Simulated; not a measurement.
The relaxed structure here is a generated cell of GaAs: the first start was made by placing the elements on the sites of a structure type, and the end was not matched to a known phase here, so it may be hypothetical. Known forms of GaAs include space group No. 216.

The end point of a relaxation of GaAs. The numbers are results of PBEsol (plane waves to 420 eV, PAW, scalar-relativistic), not measurements.

```cif
data_AsGa
_chemical_formula_sum 'As1 Ga1'
_space_group_name_H-M_alt 'P 1'
_space_group_IT_number 1
_cell_length_a 3.75049
_cell_length_b 3.75049
_cell_length_c 3.75049
_cell_angle_alpha 60.000
_cell_angle_beta 60.000
_cell_angle_gamma 60.000
loop_
_space_group_symop_operation_xyz
  'x, y, z'
loop_
_atom_site_label
_atom_site_type_symbol
_atom_site_fract_x
_atom_site_fract_y
_atom_site_fract_z
_atom_site_occupancy
As1 As 0.00000 0.00000 0.00000 1
Ga1 Ga 0.50000 0.50000 0.50000 1
```

### Question
Find the space group and the Wyckoff positions (tolerance 0.01 Å).

### Answer
Space group Fm-3m (No. 225); a = b = c = 5.304 Å, α = β = γ = 90.00°

```tsv
atom	site	symmetry	x	y	z
As	4a	m-3m	0.0000	0.0000	0.0000
Ga	4b	m-3m	0.5000	0.5000	0.5000
```

This is the rock salt type.

### Question
Give the shortest distances between elements (the closest pairs, up to four, under 3.6 Å).

### Answer
As–Ga 2.65 Å.

```yaml
volume_per_atom: 18.65 Å³
band_gap: no gap (metallic)
Density of states at the Fermi level: about 0.61 states/eV/atom (0.05 eV Fermi–Dirac broadening, 15×15×15 k-mesh)
```

No spin polarisation in the result.

The run could not lose the symmetry of its start; a randomly shaken copy of 4 atoms returns to this structure.

All atoms sit on sites fixed by symmetry, so only the cell could relax.
